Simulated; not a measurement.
An input:

Input:
```yaml
crystal:
  lattice:
    - [3.3243550386, 3.2001650323, 0.0]
    - [-3.3243550386, 3.2001650323, 0.0]
    - [-0.4524859547, 0.0, 3.2592749342]
  atoms:
    - { symbol: Bi, position: [0.2300903378, 0.7699096622, 0.0586759246] }
    - { symbol: Bi, position: [0.7699096622, 0.2300903378, 0.9413240754] }
kpoints:
  mp_grid: { grid: [9, 9, 13] }
  band_path:
    path:
      - [[0.0, 0.0, 0.0], [0.4861352577, 0.4861352577, 0.0]]  # Γ-C
      - [[-0.4861352577, 0.5138647423, 0.0], [-0.5, 0.5, 0.0], [0.0, 0.0, 0.0], [-0.5, 0.5, 0.5], [-0.4205251931, 0.5794748069, 0.5]]  # C_2-Y_2-Γ-M_2-D
      - [[0.4205251931, 0.4205251931, 0.5], [0.0, 0.0, 0.5], [0.0, 0.0, 0.0]]  # D_2-A-Γ
      - [[0.0, 0.5, 0.5], [0.0, 0.0, 0.0], [0.0, 0.5, 0.0]]  # L_2-Γ-V_2
    npoints: 12
hamiltonian:
  xc: r2scan
  dispersion: d4
  pseudopotentials: { kind: paw }
scf:
  n_extra_bands: 8
  convergence: { dr2_threshold: 0.0000000001 }
  occupations: { method: gaussian, width: 0.1 }
checkpoint: { write: metal.run }
output:
  forces: true
  stress: true
  eigenvalues: true
  cutoff_correction: 700 eV
  dos:
    e_range: [-15.0, 12.0]
    de: 0.05
    nscf_kmesh: { grid: [14, 14, 19] }
    projected: { site_lists: { cell: [Bi] } }
```

How many symmetry operations and irreducible k-points will the run report?

4 operations, 295 of 1053 k-points.

With a cutoff of 500 eV, how many plane waves at Γ?

1757.

It took very roughly 3 core-minutes on shared server cores.

Space group C2/m. The workflow started from a Materials Project entry (that database holds measured and hypothetical structures alike); the Crystallography Open Database copy checked does not list it. It is not the phase usual at ambient conditions (space group No. 166). The r²SCAN+D4 relaxation kept the symmetry of its start; its stability against distortions is not shown here. The pairwise dispersion correction was not fitted to metals. Spin–orbit coupling is left out wherever it is not named.

Potentials: the later of the program's two PAW sets.

The program is a plane-wave DFT code.
